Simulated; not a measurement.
Be₂C (fluorite or antifluorite type, space group No. 225), a = b = c = 4.310 Å, α = β = γ = 90.00°; the cell used has 3 atoms.

Relaxed with PBEsol.

### Question
Decompose the optical modes at the zone centre into irreducible representations, and say which are infrared and Raman allowed.

### Answer
Point group m-3m: Γ_opt = T1u + T2g. Infrared: T1u. Raman: T2g.

### Question
Assign frequencies (DFPT, DFT-PBEsol with PAW potentials; without the LO–TO term).

### Answer
T1u 655, T2g 709 cm⁻¹.

Space group Fm-3m (fluorite or antifluorite type). Symmetry was held in the PBEsol relaxation.

Potentials: the earlier of the program's two PAW sets. The files were generated under PBE; for other functionals the program regenerates the frozen cores, and for LDA and PBEsol the local potential too.
